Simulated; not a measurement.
Input:

TaRu:
```cif
data_RuTa
_chemical_formula_sum 'Ta1 Ru1'
_space_group_name_H-M_alt 'P 1'
_space_group_IT_number 1
_cell_length_a 3.17326
_cell_length_b 3.17326
_cell_length_c 3.17326
_cell_angle_alpha 90.000
_cell_angle_beta 90.000
_cell_angle_gamma 90.000
loop_
_space_group_symop_operation_xyz
  'x, y, z'
loop_
_atom_site_label
_atom_site_type_symbol
_atom_site_fract_x
_atom_site_fract_y
_atom_site_fract_z
_atom_site_occupancy
Ta1 Ta 0.50000 0.50000 0.50000 1
Ru1 Ru 0.00000 0.00000 0.00000 1
```

This is the PBE-relaxed structure.

**Question.** All from DFT-PBE with PAW potentials, unless another level is named. Predict the highest zone-centre frequency.

**Answer.** 138 cm^-1.

**Question.** Predict the bulk modulus (Birch–Murnaghan fit).

**Answer.** 250 GPa.

**Question.** What about the elastic constants (relaxed ions, GPa)?

**Answer.** C11 = 152, C12 = 301, C44 = 81.5.

Space group Pm-3m (CsCl type). The first step of the workflow began from a Materials Project structure, measured or hypothetical; the Crystallography Open Database files this formula in space group No. 221, but the cells were not matched. Whether it is the stable phase at ambient conditions was not checked. Symmetry was held in the PBE relaxation. At this level the phase is mechanically unstable. No spin polarisation was allowed. As this level gives no gap, shear constants depend on the k-mesh and smearing (Fermi–Dirac, 0.1 eV here). As this level gives no gap, phonon frequencies hold no LO–TO term and depend on the k-mesh and smearing (Fermi–Dirac, 0.1 eV here). On the denser mesh and wider smearing of the elastic run this cell carries a stress of 0.4 GPa. Spin–orbit coupling is left out wherever it is not named.

Potentials: the later of the program's two PAW sets.
